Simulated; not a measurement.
Ti₂COSe:
```xyz
5
Lattice="3.1171 0.0000 0.0000 -1.5585 2.6995 0.0000 0.0000 0.0000 36.0000" Properties=species:S:1:pos:R:3 pbc="T T F"
O      0.0000     0.0000    15.4517
Ti     0.0000     1.7997    16.2989
C      1.5585     0.8998    17.6296
Ti     0.0000     0.0000    18.7728
Se     0.0000     1.7997    20.5483
```
Free-standing layer in the xy plane with vacuum along z and no interaction between images.

Relaxed with r²SCAN+D4.

Q: All from the unnamed program at the r²SCAN+D4 level (PAW), unless another level is named. Give the electronic character.

A: metallic.

Q: What about the work function?

A: 5.24 from the upper, 5.27 eV from the lower vacuum level.

Q: Predict the gap with spin–orbit coupling.

A: none.

Space group P3m1 (Janus MXene-type). The layer was typed in or built on a layer type; whether it exists free-standing was not checked. The r²SCAN+D4 relaxation kept the symmetry of its start; its stability against distortions is not shown here. No spin polarisation was allowed. Without spin polarisation and U, an open-shell compound can come out a false metal. Scalar-relativistic: spin–orbit coupling is off unless named, which matters more the heavier the elements.

Potentials: the later of the program's two PAW sets.
